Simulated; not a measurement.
How far is this CoSi4Ru3 from the hull?

All numbers below come from DFT PBE, scalar-relativistic, plane waves, PAW. Settings: cutoff 420 eV, Γ-centred meshes spaced at most about 0.3 Å⁻¹, and about 0.25 Å⁻¹ or finer for metals (2π included), Gaussian smearing. Spin is collinear in cells that carry moments; the others ran without spin or lost their moments.

Formation energies are uncorrected and refer to the elements' standard structures at the same level.

These are static total energies at zero pressure. Another magnetic order may lie lower.

The competitors are the elements and 13 reference phases of this chemical system (from databases or known types, among them Co2Si, Co3Ru, Co3Si, Co4Ru, CoRu, CoSi, CoSi2, CoSi3), relaxed at the same level; other known phases may be missing.

The candidate was reached from: Ru/Co ordered on a cell of SiRu.

```yaml
crystal:
  lattice:
    - [-2.91188, 2.91188, 2.91188]
    - [2.91188, -2.91188, 2.91188]
    - [2.91188, 2.91188, -2.91188]
  atoms:
    - { symbol: Si, position: [0.50000, 0.50000, 0.50000] }
    - { symbol: Si, position: [0.00000, 0.50000, 0.00000] }
    - { symbol: Si, position: [0.50000, 0.00000, 0.00000] }
    - { symbol: Si, position: [0.00000, 0.00000, 0.50000] }
    - { symbol: Co, position: [0.00000, 0.00000, 0.00000] }
    - { symbol: Ru, position: [0.50000, 0.00000, 0.50000] }
    - { symbol: Ru, position: [0.00000, 0.50000, 0.50000] }
    - { symbol: Ru, position: [0.50000, 0.50000, 0.00000] }
```

Question: Where does it stand against these competitors?

Answer: Not stable. Its formation energy is -0.514 eV/atom. The lowest competing mixture at this composition is this:

```json
{"phase": "CoSi", "space group": "P2_13 (No. 198)", "source": "Materials Project", "share of atoms": "0.2500", "ΔE_f (eV/atom)": "-0.606"}
{"phase": "SiRu", "space group": "P2_13 (No. 198)", "source": "Materials Project", "share of atoms": "0.7500", "ΔE_f (eV/atom)": "-0.633"}
```

The mixture lies at -0.626 eV/atom, and the candidate lies 112 meV/atom above it. The candidate matches no cell in the subsets of the Crystallography Open Database and the Materials Project at hand. It is metastable at best. Whether it is a true minimum wasn't tested by phonons. It carries parallel moments up to 0.6 μB.
